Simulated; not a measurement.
CsICl2:
```
CsICl2
1.0
    3.17515     1.83317     4.15392
   -3.17515     1.83317     4.15392
    0.00000    -3.66635     4.15392
Cs I Cl
1 1 2
Cartesian
  0.00000   0.00000   0.00000
  0.00000   0.00000   6.23087
  0.00000   0.00000   8.79099
  0.00000   0.00000   3.67076
```

Relaxed with r²SCAN. Special points in fractions of this cell's reciprocal vectors: Γ (0.000, 0.000, 0.000); T (0.500, 0.500, 0.500); H2 (0.703, 0.297, 0.500); H0 (0.500, -0.297, 0.297); L (0.500, 0.000, 0.000); S0 (0.398, -0.398, 0.000); S2 (0.602, 0.000, 0.398); F (0.500, 0.000, 0.500).

Q: List the band energies nearest the valence-band maximum at these points for the unnamed program at the r²SCAN level (PAW).

A: In eV from the valence-band maximum; about four levels below and three above (degenerate sets whole), none deeper than 8.9 eV; points with the same levels are listed once.

| k | below | above |
|---|---|---|
| Γ | -1.80 -1.80 -0.88 -0.88 | 3.00 5.58 5.91 5.91 |
| T | -1.47 -1.47 -0.12 -0.12 | 2.70 7.17 7.56 |
| H2 | -1.71 -1.47 -0.35 -0.16 | 2.69 6.66 7.08 |
| L | -1.82 -1.68 -1.14 -0.24 | 2.69 7.31 7.40 |
| S0 | -1.83 -1.45 -0.72 -0.09 | 2.81 6.27 6.45 |
| F | -1.79 -1.48 -0.69 0.00 | 2.81 6.01 6.38 |

Space group R-3m. The first step of the workflow began from a Materials Project structure, measured or hypothetical; the Crystallography Open Database files this formula in space group No. 166, but the cells were not matched. Whether it is the stable phase at ambient conditions was not checked. The cell was relaxed with r²SCAN under the symmetry of its start; whether a distortion lowers the energy is not shown. Spin–orbit coupling is left out wherever it is not named.

Potentials: the later of the program's two PAW sets.
